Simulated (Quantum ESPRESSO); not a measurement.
Quadrupole interaction in CO2

```
CO2
1.0
    5.06931     0.00000     0.00000
    0.00000     5.06931     0.00000
    0.00000     0.00000     7.23203
C O
4 8
Direct
  0.98879   0.01121   0.75000
  0.48879   0.48879   0.00000
  0.01121   0.98879   0.25000
  0.51121   0.51121   0.50000
  0.67499   0.34761   0.49267
  0.15239   0.17499   0.74267
  0.32501   0.65239   0.99267
  0.84761   0.82501   0.24267
  0.17499   0.15239   0.25733
  0.65239   0.32501   0.00733
  0.82501   0.84761   0.75733
  0.34761   0.67499   0.50733
```
The cell comes from the Materials Project (a computed structure). It is CO2 in P4₁2₁2; whether this form has been observed was not checked. Stability against distortions was not tested. Forces on the atoms reach 0.46 eV/Å at this level.

Convention: |Vzz| is the largest principal value, η_Q = (Vxx − Vyy)/Vzz, |C_Q| = |eQVzz/h|. Cores are frozen. Against all-electron runs on small test molecules, this scheme's |Vzz| missed by +9 % on C, −2 to +6 % on O.

Quadrupole moments taken as inputs (sizes, barn, from the tables of PySCF and pymatgen): ¹⁷O 0.0256.

What do the calculations give at each independent site (field gradients by the PAW reconstruction of the field gradient on a scalar-relativistic PBE ground state (a modified build of Quantum ESPRESSO, JTH datasets), 22.5 Ha, k-mesh 5×5×3 through Γ)?


| site | site symmetry | Vzz (a.u.) | η_Q | ∣C_Q∣ (MHz) |
|---|---|---|---|---|
| C (atoms 1, 2, 3, 4) | 2 | -0.506 | 0.02 | – |
| O (atoms 5, 6, 7, 8, 9, 10, …) | 1 | 0.756 | 0.08 | 4.55 (¹⁷O) |
